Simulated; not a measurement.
LuAgTe2 (P3m1) from a database of computed structures, relaxed with r2SCAN, was run in a plane-wave code under altered settings. All numbers are computed, without spin polarisation but where a row says otherwise.

```xyz
4
Lattice="4.3946 0.0000 0.0000 -2.1973 3.8058 0.0000 0.0000 0.0000 7.4012" Properties=species:S:1:pos:R:3 pbc="T T T"
Lu    0.0000    0.0000    4.3539
Ag    0.0000    2.5372    0.0259
Te    2.1973    1.2686    6.1274
Te    0.0000    2.5372    2.7586
```

The base run's other keys:
```yaml
kpoints:
  mp_grid: { grid: [6, 6, 2] }
hamiltonian:
  xc: hse06
scf:
  occupations: { method: fixed }
  n_extra_bands: 5
```

It takes 21 iterations with 2443 plane waves at 420 eV and 14 k points, and leaves a mean stress of +0.50 GPa. The gap over this mesh is 1.823 eV. It ran on 4 threads of Arm Neoverse N1 (shared host).

Outcomes, with energy and stress as changes against the base:

| setting | outcome | ΔF (meV/atom) | Δ mean stress (GPa) | gap on the mesh (eV) | iterations | wall time |
| --- | --- | --- | --- | --- | --- | --- |
| PBE hybrid, exx coeff 0.05, omega 0.5 1/Å | converged | – | +0.3 | 1.143 | 14 | 80 s |
| PBE hybrid, exx coeff 0.2, unscreened | converged | – | 0.0 | 2.174 | 19 | 97 s |
| PBE hybrid, exx coeff 1.0, omega 0.5 1/Å | converged | – | +0.3 | 2.588 | 27 | 2.4 min |
| PBE hybrid, exx coeff 1.5, omega 0.3 1/Å | refused | – | – | – | – | 0.04 s |
| basis.ecutwfc: 600 | cut off | – | – | – | 20 | 2.6 min |

A dash marks a value that wasn't obtained or can't be compared. «Cut off» means the job's short time limit, which needn't be the setting's fault. Stress is positive in compression. The base took 100 s. The base's mesh is coarse for a hybrid, so its own values aren't converged.

- PBE hybrid, exx coeff 0.05, omega 0.5 1/Å. That is 5 % exact exchange, screened with ω = 0.5 1/Å, against HSE06's 25 % screened at 0.208 1/Å. The mean stress moves by +0.3 GPa and the gap on the mesh by -0.680 eV (to 1.143). Totals of different functionals aren't comparable.
- PBE hybrid, exx coeff 0.2, unscreened. That is 20 % exact exchange, at all ranges, against HSE06's 25 % screened at 0.208 1/Å. The mean stress moves by 0.0 GPa and the gap on the mesh by +0.351 eV (to 2.174). Totals of different functionals aren't comparable.
- PBE hybrid, exx coeff 1.0, omega 0.5 1/Å. That is 100 % exact exchange, screened with ω = 0.5 1/Å, against HSE06's 25 % screened at 0.208 1/Å. The mean stress moves by +0.3 GPa and the gap on the mesh by +0.764 eV (to 2.588). Totals of different functionals aren't comparable.
- PBE hybrid, exx coeff 1.5, omega 0.3 1/Å. The program doesn't start. Error: invalid value for `hamiltonian.xc.exx.coeff`: must be finite and in (0, 1]; got 1.5
- basis.ecutwfc: 600. It was cut off at its time limit, after 20 iterations (the base needs 21).

Spin-orbit coupling is left out, which matters wherever the heavy atoms make up the band edges.

The stress of a hybrid is loosely converged in these runs.

The meshes of the hybrids are coarse, so their gaps aren't converged to the digits shown.
